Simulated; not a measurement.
# Ru: stiffness from a series of strains

```
CELL_PARAMETERS angstrom
2.70580 0.00000 0.00000
-1.35290 2.34329 0.00000
0.00000 0.00000 4.28190
ATOMIC_POSITIONS crystal
Ru 0.33333 0.66667 0.25000
Ru 0.66667 0.33333 0.75000
```

Atoms are numbered in the order listed.

The geometry is COD entry 9017842, unchecked; take it as a test cell.

Computed with DFT, PBEsol, all-electron LAPW, scalar-relativistic.

The runs use a Γ-centred 14×14×8 k mesh, Fermi–Dirac smearing of 0.03 eV, basis error target 0.5 meV/atom, no spin polarisation.

The strain is applied along the Cartesian axes of the cell as listed (the other components stay zero). Fractional coordinates are held (clamped ions).

σ is the change of stress from the unstrained cell, whose pressure is -6.27 GPa (positive in compression); in σ tension is positive, so slopes are stress–strain coefficients at that pressure. In a metal the k mesh adds noise.

Only quantities that a quadratic follows smoothly over the whole series are listed; rougher ones are left out.

| εxx = εyy | σzz (GPa) | σxx (GPa) |
| --- | --- | --- |
| -0.0300 | -11.27 | -28.01 |
| -0.0100 | -3.47 | -8.19 |
| 0.0000 | 0.00 | 0.00 |
| 0.0100 | 3.15 | 7.23 |
| 0.0200 | 5.97 | 13.59 |
| 0.0300 | 8.58 | 19.14 |

**Question.** Fit the series and read off the stiffness at zero strain.

**Answer.** Least-squares fits y = p0 + p1 x + p2 x² to the rows give σzz (GPa): p1 = 331, p2 = -1500; σxx (GPa): p1 = 783, p2 = -4900. So C13 + C23 = 331 GPa and C11 + C12 = 783 GPa, for these axes.

**Question.** One run, at εxx = εyy = -0.0200, is withheld. Predict its row.

**Answer.** The fits give -7.22, -17.65; the run gave -7.14, -17.52.

Cost: 7 timed runs behind this (inputs of 2 atoms) needed 21 to 41 s of wall time each (median 31 s), on one thread of Intel Xeon 6975P-C (Granite Rapids) or Intel Xeon Platinum 8488C (Sapphire Rapids). Launch command: `dft run input.yaml --threads 1 --pin off --max-ram 3072MiB --backend cpu --events-out ev --progress --plain --runs-dir out`. The hosts were shared, and the program was a development build.
